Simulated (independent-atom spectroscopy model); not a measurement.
X-ray reflectivity of Ni / GaAs

Simulated: specular X-ray reflectivity by Parratt recursion with Névot-Croce roughness and Henke factors; no beam divergence or background; θ is the grazing angle of incidence, not 2θ. Photon energy 6930.3 eV; layers from the top.

```csv
layer,density (g/cm³),thickness (nm),roughness of its top (nm)
Ni,8.7,1.85,0.62
GaAs,5.32,substrate,0.34
```

```
θ (°)  log₁₀ R
  0.1    -0.01
 0.15    -0.01
  0.2    -0.02
 0.25    -0.02
  0.3    -0.04
 0.35    -0.10
  0.4    -0.66
 0.45    -0.98
  0.5    -1.21
 0.55    -1.38
  0.6    -1.54
 0.65    -1.67
  0.7    -1.79
 0.75    -1.90
  0.8    -2.01
 0.85    -2.11
  0.9    -2.20
 0.95    -2.29
    1    -2.38
 1.05    -2.47
  1.1    -2.56
 1.15    -2.65
  1.2    -2.74
 1.25    -2.82
  1.3    -2.91
 1.35    -3.00
  1.4    -3.09
 1.45    -3.18
  1.5    -3.27
 1.55    -3.36
  1.6    -3.45
 1.65    -3.55
  1.7    -3.65
 1.75    -3.75
  1.8    -3.85
 1.85    -3.95
  1.9    -4.06
 1.95    -4.17
    2    -4.29
 2.05    -4.40
```

The reflectivity stays below one half from 0.4° on. Away from its ends the grid shows no minima deeper than 0.02 in log₁₀ R, and log₁₀ R is -4.4 at 2.05°.
